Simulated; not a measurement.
NiSb in space group P6/mmm (No. 191; Ni on 3f, Sb on 1a, Sb on 2d), plane-wave PAW r²SCAN, all energies at zero smearing, with the estimated change up to a 700 eV cutoff added, with one set of potentials and settings (totals compare only within such a set). Cell of 6 atoms (3 Ni, 3 Sb): -37033.682 eV.

```json
[
 {"element": "Ni", "reference phase": "Fm-3m, 1 atoms in the cell, spin-polarised", "E (eV/atom)": "-5845.2921"},
 {"element": "Sb", "reference phase": "R-3m, 2 atoms in the cell", "E (eV/atom)": "-6499.1983"}
]
```

Formation energy per atom, worked out: (-37033.682 − 3×(-5845.2921) − 3×(-6499.1983))/6 = -0.035 eV/atom (-3 kJ per mol of atoms), at 0 K, without zero-point energy or fitted corrections.

The cell is a constructed one: a structure type filled with these elements; neither database checked (COD, Materials Project) lists it. COD files the formula under space group No. 194. Whether it is the stable phase at ambient conditions was not checked. The r²SCAN relaxation kept the symmetry of its start; its stability against distortions is not shown here. The workflow began spin-polarised and lost its moments. The references are the lowest solids computed at this level, not always the standard phases. Scalar-relativistic: spin–orbit coupling is off unless named, which matters more the heavier the elements.

Potentials: the earlier of the program's two PAW sets. The files were generated under PBE; for other functionals the program regenerates the frozen cores, and for LDA and PBEsol the local potential too.
